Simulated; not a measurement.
Values for one crystal, relaxed and computed with PBEsol in a plane-wave PAW code; other levels are named.

```yaml
volume_per_atom: 9.88 Å³
electronic_character: metallic (no gap)
Formation energy from the elements (no fitted shifts): 0.031 eV/atom
Density of states at the Fermi level: 1.6 states/eV per atom (mean over ±0.08 eV)
hill_bulk_and_shear_moduli: 252 and 114 GPa
mechanical_stability: stable (all eigenvalues of C positive)
Elastic constants (relaxed ions, GPa): C11 = 464, C12 = 146, C44 = 90.6
```

### Question
Pick the material that matches.
A) BN, CsCl type
B) Co4N, Pm-3m (Co on 3d, Co on 1b, N on 1a)
C) ZrN, rock salt
D) Ti3AlN, anti-perovskite

### Answer
B, Co4N, Pm-3m (Co on 3d, Co on 1b, N on 1a)

The workflow started from a Materials Project entry (that database holds measured and hypothetical structures alike); the Crystallography Open Database copy checked does not list it. Its standing as an ambient phase is unchecked. The PBEsol relaxation kept the symmetry of its start; its stability against distortions is not shown here. Magnetic state: ferromagnetic, chosen from 5 collinear starts compared on coarse meshes (ties went to the first, and starts can fall back to one state), not a proven ground state. No Hubbard U is applied. As this level gives no gap, shear constants depend on the k-mesh and smearing (Fermi–Dirac, 0.1 eV here). The references are the lowest solids computed at this level, not always the standard phases (solids in place of the gases).

Potentials: the later of the program's two PAW sets.
